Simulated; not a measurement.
Input:

Ti$_{4}$H$_{3}$NS$_{8}$:
Space group P3m1 (No. 156); a = 6.8326 Å, b = 6.8326 Å, c = 8.6378 Å, α = 90.00°, β = 90.00°, γ = 120.00°

```tsv
atom	site	symmetry	x	y	z
S	3d	.m.	0.3336	0.1668	0.0266
S	1b	3m.	0.3333	0.6667	0.0253
Ti	1a	3m.	0.0000	0.0000	0.1890
Ti	3d	.m.	0.0012	0.5006	0.1898
S	3d	.m.	0.1666	0.3332	0.3508
S	1c	3m.	0.6667	0.3333	0.3516
N	1a	3m.	0.0000	0.0000	0.6676
H	3d	.m.	0.1583	0.0792	0.7123
```

This is the r²SCAN+D4-relaxed structure.

All from DFT-r²SCAN+D4 with PAW potentials, unless another level is named. Give the Bader charges.

S -0.95 to -0.92, Ti +1.87, N -1.09, H +0.37 e.

The cell is a constructed one: 1T-TiS$_{2}$ intercalated with NH$_{3}$, one molecule for four host cells; neither database checked (COD, Materials Project) lists it. Its standing as an ambient phase is unchecked. The cell was relaxed with r²SCAN+D4 under the symmetry of its start; its stability against distortions is not shown here. The run is not spin-polarised.

Potentials: the later of the program's two PAW sets.
